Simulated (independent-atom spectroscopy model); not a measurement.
**Electron backscattering and penetration of Ce₃Al₄Si₆**

Material: Ce₃Al₄Si₆, density 4.364 g/cm³ (from a DFT-relaxed cell). Simulated by single-scattering Monte Carlo in a thick homogeneous target (6000 tracks per energy, so values carry statistical noise): Dirac partial-wave elastic cross sections of free atoms and continuous slowing down by the Joy-Luo formula, without straggling or secondary electrons. Tracks are followed down to 3 % of the beam energy or 100 eV, whichever is larger.

Beam tilt 0° from the normal.

| beam (keV) | backscatter coefficient | mean exit energy / beam energy | depth holding 99 % of tracks (nm) | median deposition depth (nm) | radius holding 90 % of exits (nm) |
| --- | --- | --- | --- | --- | --- |
| 3 | 0.31 | 0.71 | 110 | 33 | 53 |
| 10 | 0.32 | 0.70 | 700 | 210 | 370 |
| 15 | 0.32 | 0.71 | 1300 | 410 | 750 |

Run: 1.2 s of CPU time on 1 thread of Intel(R) Xeon(R) Processor @ 2.60GHz (shared host), peak memory 0.87 GiB.
